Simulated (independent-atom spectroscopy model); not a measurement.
Simulated: specular X-ray reflectivity by Parratt recursion with Névot-Croce roughness and Henke factors; no beam divergence or background; θ is the grazing angle of incidence, not 2θ. Photon energy 10000 eV (λ = 1.2398 Å).

Q: A film of Cr lies on Si (density 2.33 g/cm³, roughness 0.19 nm). What thickness, density and surface roughness give this curve?

(θ (°), log₁₀ R): (0.100, -0.02), (0.150, -0.04), (0.200, -0.10), (0.250, -0.22), (0.300, -0.44), (0.350, -0.85), (0.400, -1.55), (0.450, -2.53), (0.500, -2.16), (0.550, -1.96), (0.600, -2.02), (0.650, -2.28), (0.700, -2.77), (0.750, -3.52), (0.800, -3.26), (0.850, -2.91), (0.900, -2.82), (0.950, -2.92), (1.000, -3.20), (1.050, -3.73), (1.100, -4.24), (1.150, -3.77), (1.200, -3.48), (1.250, -3.41), (1.300, -3.52), (1.350, -3.81), (1.400, -4.34), (1.450, -4.67), (1.500, -4.19), (1.550, -3.93), (1.600, -3.87), (1.650, -3.98), (1.700, -4.27), (1.750, -4.78), (1.800, -5.00), (1.850, -4.55), (1.900, -4.30), (1.950, -4.25), (2.000, -4.36), (2.050, -4.64), (2.100, -5.13), (2.150, -5.28), (2.200, -4.87), (2.250, -4.63), (2.300, -4.57), (2.350, -4.68), (2.400, -4.95), (2.450, -5.40), (2.500, -5.53), (2.550, -5.15), (2.600, -4.92), (2.650, -4.86), (2.700, -4.96), (2.750, -5.22), (2.800, -5.63), (2.850, -5.74), (2.900, -5.40), (2.950, -5.18), (3.000, -5.13), (3.050, -5.22)

A: The curve was made with thickness 10.1 nm, density 6.26 g/cm³ and roughness 0.1 nm. In a fit the fringe spacing fixes the thickness, the fringe contrast, and the critical angle where the film's is the higher one, the density, and the decay at high angle the roughness. Three successive clear minima on this grid, from 2.15° to 2.85°, give λ/(2Δsin θ) ≈ 10 nm without a refraction correction.
